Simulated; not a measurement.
A starting guess for ZnO:

```
CELL_PARAMETERS angstrom
      5.61000     0.00000     0.00000
      0.00000     5.61000     0.00000
      0.00000     0.00000     5.61000
ATOMIC_POSITIONS crystal
  Zn 0.25000 0.00000 0.50000
  Zn 0.75000 0.00000 0.50000
  Zn 0.50000 0.25000 0.00000
  Zn 0.50000 0.75000 0.00000
  Zn 0.00000 0.50000 0.25000
  Zn 0.00000 0.50000 0.75000
  O  0.75000 0.50000 0.00000
  O  0.25000 0.50000 0.00000
  O  0.00000 0.75000 0.50000
  O  0.00000 0.25000 0.50000
  O  0.50000 0.00000 0.75000
  O  0.50000 0.00000 0.25000
```

Task: What pressure does r²SCAN (plane waves, PAW) find here?

Result: -1.9 GPa.

Task: Cell and atoms are relaxed under the start's symmetry. What changes?

Result: The volume shrinks by 1.6 % and the energy changes by -1 meV/atom; space group Pm-3n. Structure at the end of this first relaxation, on a coarse k-mesh:
```
CELL_PARAMETERS angstrom
      5.57979     0.00000     0.00000
      0.00000     5.57979     0.00000
      0.00000     0.00000     5.57979
ATOMIC_POSITIONS crystal
  Zn 0.25000 0.00000 0.50000
  Zn 0.75000 0.00000 0.50000
  Zn 0.50000 0.25000 0.00000
  Zn 0.50000 0.75000 0.00000
  Zn 0.00000 0.50000 0.25000
  Zn 0.00000 0.50000 0.75000
  O  0.75000 0.50000 0.00000
  O  0.25000 0.50000 0.00000
  O  0.00000 0.75000 0.50000
  O  0.00000 0.25000 0.50000
  O  0.50000 0.00000 0.75000
  O  0.50000 0.00000 0.25000
```

The start of the workflow was typed in or built on a structure type; neither database checked (COD, Materials Project) lists it. It is not the phase usual at ambient conditions (space group No. 186). The cell was relaxed with r²SCAN under the symmetry of its start; whether a distortion lowers the energy is not shown.

Potentials: the later of the program's two PAW sets.
